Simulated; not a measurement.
### Question
Ti (bcc (W type), Im-3m) is relaxed with r²SCAN+D4 (plane waves, PAW). What lattice parameters of the conventional cell result?

### Answer
a = 3.246 Å.

The measured cell (COD 9012924; 298 K, pressure taken as ambient) has 17.68 Å³ per atom; the computed volume differs by -3.3 %, which includes thermal expansion and zero-point motion.

This is a known high-temperature phase of the composition, computed here at zero pressure and temperature. Symmetry was held in the r²SCAN+D4 relaxation. At this level the phase is mechanically unstable. No spin polarisation was allowed. The pairwise dispersion correction was not fitted to metals.

Potentials: the later of the program's two PAW sets.
